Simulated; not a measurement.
PtW:
```xyz
2
Lattice="0.0000 2.6008 2.6008 2.6008 0.0000 2.6008 2.6008 2.6008 0.0000" Properties=species:S:1:pos:R:3 pbc="T T T"
Pt     0.0000     0.0000     0.0000
W      2.6008     2.6008     2.6008
```

Relaxed with PBEsol. Special points in fractions of this cell's reciprocal vectors: Γ (0.000, 0.000, 0.000); X (0.500, 0.000, 0.500); U (0.625, 0.250, 0.625); K (0.375, 0.375, 0.750); L (0.500, 0.500, 0.500); W (0.500, 0.250, 0.750).

Task: List the band energies nearest the Fermi level at these points for the unnamed program at the PBEsol level (PAW).

Result: In eV from the Fermi level; about four levels below and three above (degenerate sets whole), none deeper than 8.9 eV; points with the same levels are listed once.

```csv
k,below,above
Γ,-6.36 -6.36 -5.69 -5.69 -5.69,1.77 1.77 1.77
X,-5.03 -3.03 -3.03 -1.50,0.85 0.85 1.79
U,-4.95 -4.27 -3.34 -0.89,0.07 0.38 0.66
L,-3.35 -3.35 -2.02 -2.02 -1.92,0.24 0.24 1.27
W,-5.40 -3.82 -3.02 -1.69,0.03 0.03 0.81
```

Space group Fm-3m (rock salt). The start of the workflow was typed in or built on a structure type; neither database checked (COD, Materials Project) lists it. Whether it is the stable phase at ambient conditions was not checked. The cell was relaxed with PBEsol under the symmetry of its start; of distortions, only those at the zone centre were tested. The run is not spin-polarised. Its formation energy is positive at this level, so the cell may be metastable or incomplete. Spin–orbit coupling is left out wherever it is not named.

Potentials: the earlier of the program's two PAW sets. The files were generated under PBE; for other functionals the program regenerates the frozen cores, and for LDA and PBEsol the local potential too.
